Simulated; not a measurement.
Li (hcp (Mg type)), relaxed with LDA (plane waves, PAW): a = 2.991 Å, b = 2.991 Å, c = 4.895 Å, α = 90.00°, β = 90.00°, γ = 120.00°.

### Question
The same phase is relaxed and computed with r²SCAN in the same code. What is the cell now?

### Answer
a = b = 3.093 Å, c = 5.064 Å, α = β = 90.00°, γ = 120.00°.

Not the usual ambient phase: Li, hcp (Mg type). All cells were relaxed under the symmetry of their starts (and spin orders); stability against distortions was not tested throughout.

Potentials: the later of the program's two PAW sets.

The program is a plane-wave DFT code.
